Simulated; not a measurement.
hypothetical SnS₂ (rutile)

```yaml
crystal:
  lattice:
    - [6.07061, 0.00000, 0.00000]
    - [0.00000, 6.07061, 0.00000]
    - [0.00000, 0.00000, 3.78746]
  atoms:
    - { symbol: Sn, position: [0.00000, 0.00000, 0.00000] }
    - { symbol: Sn, position: [0.50000, 0.50000, 0.50000] }
    - { symbol: S, position: [0.30672, 0.30672, 0.00000] }
    - { symbol: S, position: [0.80672, 0.19328, 0.50000] }
    - { symbol: S, position: [0.19328, 0.80672, 0.50000] }
    - { symbol: S, position: [0.69328, 0.69328, 0.00000] }
```

The slice is a (010) plane (indices of the conventional cell) through the point (0.000, 0.000, 0.000) (fractional), spanned by u = [001] and v = [100] in vectors of this cell: u (3.79 Å) and v (6.07 Å, at 90° to u). It covers one period; positions are fractions (u, v).

These are PBEsol (plane waves to 420 eV, PAW, scalar-relativistic) values and carry that method's errors. k mesh 6×6×9. These are valence fields of a PAW run, semicore shells included where kept as valence: close to a nucleus they are smooth pseudo fields. At this level the bands of SnS2 touch or barely overlap. SnS2 was placed on the rutile prototype; in this space group it isn't among the measured cells at hand, so it is a hypothetical phase, unless it forms under other conditions; the measured ambient cells at hand have space group No. 164. SnS2 was relaxed with its symmetry unable to fall. The PAW data are the program's earlier set.

Three fields on this plane, each scaled to ten steps between its own extremes (0 low, 9 high; the total valence density on a logarithmic scale, the potential cut 8 eV below its top; x marks points blanked near nuclei; v = 0 in the bottom row):

Map A
```
|xxxxxx222111222xxxxx|
|xxxxx33322222333xxxx|
|xxxxx33444444433xxxx|
|xxxx3345566655433xxx|
|xx32345677777654323x|
|22223467889887643222|
|22223457899987543222|
|11112357999997532111|
|11111246899986421111|
|00000135799975310000|
|00000024678764200000|
|00000012355532100000|
|00000000122210000000|
|00000000000000000000|
|00000000000000000000|
|00000000000000000000|
|00000000000000000000|
|00000000000000000000|
|00000000122210000000|
|00000012355532100000|
|00000024678764200000|
|00000135799975310000|
|11111246899986421111|
|11112357999997532111|
|22223457899987543222|
|22223467889887643222|
|xx32345677777654323x|
|xxxx3345566655433xxx|
|xxxxx33444444433xxxx|
|xxxxx33322222333xxxx|
|xxxxxx222111222xxxxx|
|xxxxxx221111122xxxxx|
```

Map B
```
|xxxxxx877666778xxxxx|
|xxxxx98877777889xxxx|
|xxxxx98877777889xxxx|
|xxxx9888888888889xxx|
|xx99888888888888899x|
|88877778888888777788|
|66666777888887776666|
|55555667788877665555|
|44445566777776655444|
|33334455666665544333|
|22223344555554433222|
|22222233344433322222|
|11111112223222111111|
|00000011111111100000|
|00000000000000000000|
|00000000000000000000|
|00000000000000000000|
|00000011111111100000|
|11111112223222111111|
|22222233344433322222|
|22223344555554433222|
|33334455666665544333|
|44445566777776655444|
|55555667788877665555|
|66666777888887776666|
|88877778888888777788|
|xx99888888888888899x|
|xxxx9888888888889xxx|
|xxxxx98877777889xxxx|
|xxxxx98877777889xxxx|
|xxxxxx877666778xxxxx|
|xxxxxx977666779xxxxx|
```

Map C
```
|xxxxxx003444300xxxxx|
|xxxxx00134443100xxxx|
|xxxxx00234443200xxxx|
|xxxx0012333332100xxx|
|xx00002333333320000x|
|00001344433344431000|
|01234555544455554321|
|44456666655566666544|
|66677777766677777766|
|77788888887888888877|
|88888999888889998888|
|99999999999999999999|
|99999999999999999999|
|99999999999999999999|
|99999999999999999999|
|99999999999999999999|
|99999999999999999999|
|99999999999999999999|
|99999999999999999999|
|99999999999999999999|
|88888999888889998888|
|77788888887888888877|
|66677777766677777766|
|44456666655566666544|
|01234555544455554321|
|00001344433344431000|
|xx00002333333320000x|
|xxxx0012333332100xxx|
|xxxxx00234443200xxxx|
|xxxxx00134443100xxxx|
|xxxxxx003444300xxxxx|
|xxxxxx003444300xxxxx|
```

### Question
Assign the maps to these fields: electron localisation function (ELF); valence electron density; electrostatic potential energy of an electron, from the cell's mean.

### Answer
A is the electron localisation function (ELF); B is the valence electron density; C is the electrostatic potential energy of an electron, from the cell's mean.
